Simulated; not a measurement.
**GeSe: computed property card**

GeSe:
```yaml
crystal:
  lattice:
    - [0.00000, 2.77996, 2.77996]
    - [2.77996, 0.00000, 2.77996]
    - [2.77996, 2.77996, 0.00000]
  atoms:
    - { symbol: Ge, position: [0.00000, 0.00000, 0.00000] }
    - { symbol: Se, position: [0.50000, 0.50000, 0.50000] }
```

Space group Fm-3m (No. 225), rock salt; conventional cell a = b = c = 5.5599 Å, α = β = γ = 90.00°.

Method: PBEsol (plane waves, PAW). The cell and atoms are relaxed at this level. Other levels are named where they apply.

**Cell and energy**

```
Item                                                           Value
-----------------------------------------------------  -------------
Volume per atom                                             21.48 Å³
Density                                                   5.86 g/cm³
Formation energy from the elements (no fitted shifts)  -0.24 eV/atom
```

**Electronic structure**

```
Item                                                                                                       Result
------------------------------------  ---------------------------------------------------------------------------
Electronic character                  no gap, with almost no states at the Fermi level (zero-gap or semimetallic)
Density of states at the Fermi level                                 0.00 states/eV per atom (mean over ±0.08 eV)
Gap with spin–orbit coupling                                                                      none (metallic)
```

**Mechanics**

```
Item                                                                          Result
--------------------------------------------  --------------------------------------
Bulk modulus (Birch–Murnaghan fit)                                          66.2 GPa
Pressure derivative B′                                                           4.2
Elastic constants (relaxed ions, GPa)               C11 = 186, C12 = 6.2, C44 = 30.3
Mechanical stability                          stable (all eigenvalues of C positive)
Hill bulk and shear moduli                                         66.2 and 47.7 GPa
Young's modulus                                                              115 GPa
Poisson's ratio                                                                 0.21
Debye temperature from the elastic constants                                   338 K
```

**Phonons**

```
Item                                            Result
---------------------  -------------------------------
Zone-centre stability  unstable, softest mode 73i cm⁻¹
```

The first step of the workflow began from a Materials Project structure, measured or hypothetical; the Crystallography Open Database copy checked does not list it. It is not the phase usual at ambient conditions (space group No. 62). Symmetry was held in the PBEsol relaxation. As this level gives no gap, shear constants depend on the k-mesh and smearing (Fermi–Dirac, 0.1 eV here). As this level gives no gap, phonon frequencies hold no LO–TO term and depend on the k-mesh and smearing (Fermi–Dirac, 0.1 eV here). The references are the lowest solids computed at this level, not always the standard phases. Spin–orbit coupling is left out wherever it is not named.

Potentials: the earlier of the program's two PAW sets. The files were generated under PBE; for other functionals the program regenerates the frozen cores, and for LDA and PBEsol the local potential too.
